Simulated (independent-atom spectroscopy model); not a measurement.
Simulated ion backscattering from a thin film (Rutherford cross sections with L'Ecuyer screening, mean atomic weights, no energy loss or resonances); ideal resolution, and atoms about as light as the ion give no peak. Conditions: 0.2 MeV ¹H ions, scattering angle 160°.

Question: Which composition gives this spectrum?

| energy (keV) | relative intensity |
| --- | --- |
| 181.4 | 5.2 |
| 196.1 | 100.0 |

In this model the signal per atom, relative to the largest, is 0.0689 for the peak at 181.4, 1.00 for the peak at 196.1.

A. Ca₃Au
B. Ca₅Au₂
C. CaAu₅
D. Ca₃Au₄

Answer: D. Assignments: 181.4 Ca, 196.1 Au. Intensity over signal per atom gives Ca 5.2/0.0689 ≈ 75, Au 100.0/1.00 ≈ 100, in the ratio 3 : 4.
